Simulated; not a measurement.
## Sr₂LiTi₆N₂O₁₁, one structure, two calculations

Cell: a Materials Project structure (computed, not necessarily an observed phase), atoms as given.

```
CELL_PARAMETERS angstrom
3.90027 0.00000 0.00000
-1.94947 7.53963 0.00000
-0.00214 -2.10564 9.46022
ATOMIC_POSITIONS crystal
Li 0.36431 0.72501 0.41292
Sr 0.48273 0.96212 0.17524
Sr 0.55701 0.11469 0.75172
Ti 0.88321 0.76399 0.90199
Ti 0.82651 0.64968 0.59213
Ti 0.78060 0.55782 0.23264
Ti 0.24511 0.48757 0.77954
Ti 0.16627 0.32709 0.44481
Ti 0.13780 0.27302 0.07300
N 0.76822 0.53371 0.75560
N 0.16609 0.33055 0.90114
O 0.93792 0.87456 0.72538
O 0.87323 0.74325 0.40137
O 0.85078 0.69835 0.10437
O 0.37588 0.74923 0.90949
O 0.31095 0.61847 0.57178
O 0.25568 0.50797 0.24919
O 0.70148 0.39871 0.43953
O 0.64887 0.29496 0.12204
O 0.13054 0.25601 0.61372
O 0.06687 0.12942 0.30913
O 0.01263 0.02218 0.01431
```

Atoms are numbered from 1 in the order listed; like atoms form one site, named after its first atom.

First run. Method: Kohn–Sham DFT, PBE, plane waves and PAW, scalar-relativistic, 420 eV cutoff, Γ-centred 9×5×4 k-points, Fermi–Dirac smearing 0.05 eV.

| site | atom | V_zz (10²¹ V/m²) | η |
| --- | --- | --- | --- |
| Sr2 | 2 | 9.57 | 0.63 |
| Sr3 | 3 | 8.48 | 0.78 |
| Ti6 | 6 | -3.06 | 0.71 |
| Ti7 | 7 | -5.50 | 0.64 |
| Ti8 | 8 | -5.43 | 0.72 |
| Ti9 | 9 | 1.13 | 0.36 |
| N11 | 11 | -2.09 | 0.24 |
| O12 | 12 | 1.86 | 0.53 |
| O13 | 13 | -1.50 | 0.37 |
| O14 | 14 | 1.54 | 0.56 |
| O15 | 15 | 1.82 | 0.98 |
| O19 | 19 | -2.80 | 0.39 |
| O20 | 20 | 1.29 | 0.68 |
| O22 | 22 | -2.22 | 0.30 |

Second run. The same atoms and settings, except that the functional is r2SCAN and the cutoff is 500 eV.

Problem. Given the first result, estimate the second.

Solution. 

```json
{"site": "Sr2", "atom": "2", "V_zz": "9.80", "η": "0.63", "change of V_zz": "+0.23"}
{"site": "Sr3", "atom": "3", "V_zz": "8.71", "η": "0.80", "change of V_zz": "+0.23"}
{"site": "Ti6", "atom": "6", "V_zz": "-3.13", "η": "0.79", "change of V_zz": "-0.07"}
{"site": "Ti7", "atom": "7", "V_zz": "-5.64", "η": "0.55", "change of V_zz": "-0.14"}
{"site": "Ti8", "atom": "8", "V_zz": "-5.23", "η": "0.77", "change of V_zz": "+0.20"}
{"site": "Ti9", "atom": "9", "V_zz": "1.47", "η": "0.35", "change of V_zz": "+0.34"}
{"site": "N11", "atom": "11", "V_zz": "-1.88", "η": "0.25", "change of V_zz": "+0.21"}
{"site": "O12", "atom": "12", "V_zz": "1.94", "η": "0.37", "change of V_zz": "+0.08"}
{"site": "O13", "atom": "13", "V_zz": "-1.53", "η": "0.16", "change of V_zz": "-0.03"}
{"site": "O14", "atom": "14", "V_zz": "1.72", "η": "0.44", "change of V_zz": "+0.18"}
{"site": "O15", "atom": "15", "V_zz": "-1.87", "η": "0.96", "change of V_zz": "–"}
{"site": "O19", "atom": "19", "V_zz": "-2.85", "η": "0.38", "change of V_zz": "-0.05"}
{"site": "O20", "atom": "20", "V_zz": "1.35", "η": "0.47", "change of V_zz": "+0.06"}
{"site": "O22", "atom": "22", "V_zz": "-2.41", "η": "0.34", "change of V_zz": "-0.19"}
```

The largest change of V_zz along a kept axis is on Ti9, from 1.13 to 1.47. In per cent, |V_zz| changes by +2 to +3 on Sr, -4 to +3 on Ti, -10 on N, +2 to +9 on O (all sites that start above 2). Where |V_zz| stays above 0.1 and the axes keep their order, η moves most on O13, from 0.37 to 0.16. On O15 the largest principal value lies along another axis in the second run, so the two V_zz can't be compared directly. The table leaves out 8 of the 22 sites, with |V_zz| up to 7.52; their tensors move by 0.17 at most along any direction. The statements above cover all sites.

The run finds no gap above 0.1 eV (a metal, or nearly one), so the gradients can move by 10 % or more with the k-mesh. Without spin–orbit coupling (the program notes it for Sr) the gradients can shift by some per cent, and by up to a factor of two, as the program warns. Semilocal functionals can leave a metal where correlation in the d or f shell opens a gap in the real compound, and that would change the values at and beside Ti. With these PAW files V_zz is typically within 2 to 3 % of all-electron values, but misses above 10 % occur on Li.
For the second run: At this cell the principal stresses reach 5 GPa in size with r2SCAN, which can matter for small gradients. The largest force is 0.5 eV/Å, so the atoms aren't at the calculated equilibrium and relaxing them would move these values.

Run times: of two timed runs behind this (inputs of 22 atoms), the shorter needed 13 min of wall time and the longer 19 min, on 2 threads of Intel Xeon at 2.5 GHz (Skylake/Cascade Lake). Launch command: `dft run input.yaml --threads 2 --pin off --max-ram 5120MiB --backend cpu --events-out ev --progress --plain --runs-dir out`. The hosts were shared with other jobs. The program was a development build.
